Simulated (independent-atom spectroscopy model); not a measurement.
# Angle-resolved photoemission from 10 nm CaF₂ on InP

Calculated: angle-resolved photoelectron peak ratio of a uniform film on a substrate, with effective attenuation lengths from TPP-2M inelastic mean free paths (nominal band gaps) corrected for elastic scattering by the single-scattering albedo, Dirac-Hartree-Slater cross sections, magic-angle geometry in the dipole approximation. Angles are from the surface normal. Film CaF₂ (2.82 g/cm³) on InP (4.81 g/cm³), photon energy 1486.7 eV, peaks F 1s (film) and In 3d5/2 (substrate).

Attenuation lengths: 2.19 nm for the film peak in the film, 2.75 nm for the substrate peak in the film and 1.98 nm in the substrate.

The ratio is R = R∞·[1 − exp(−d/(L_f cos θ))]/exp(−d/(L_s cos θ)), with L_f and L_s the first two lengths and R∞ = 0.8208 the ratio of the bulk signals, which holds the third.

```
emission angle (°)  film/substrate ratio
                 0                  30.8
                10                  32.6
                20                  39.0
                30                  54.3
                40                  94.1
                45                   140
                50                   234
```
